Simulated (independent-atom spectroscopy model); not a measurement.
**Angle-resolved photoemission from 0.44 nm HfO₂ on SiC**

Simulated: angle-resolved photoelectron peak ratio of a uniform film on a substrate, with effective attenuation lengths from TPP-2M inelastic mean free paths (nominal band gaps) corrected for elastic scattering by the single-scattering albedo, Dirac-Hartree-Slater cross sections, magic-angle geometry in the dipole approximation. Angles are from the surface normal. Film HfO₂ (8.9 g/cm³) on SiC (3.21 g/cm³), photon energy 1486.7 eV, peaks Hf 4d5/2 (film) and C 1s (substrate).

Attenuation lengths: 1.73 nm for the film peak in the film, 1.65 nm for the substrate peak in the film and 2.32 nm in the substrate.

The ratio is R = R∞·[1 − exp(−d/(L_f cos θ))]/exp(−d/(L_s cos θ)), with L_f and L_s the first two lengths and R∞ = 3.510 the ratio of the bulk signals, which holds the third.

| emission angle (°) | film/substrate ratio |
| --- | --- |
| 0 | 1.03 |
| 10 | 1.05 |
| 20 | 1.11 |
| 30 | 1.22 |
| 40 | 1.41 |
| 45 | 1.55 |
| 50 | 1.74 |
| 55 | 2.01 |
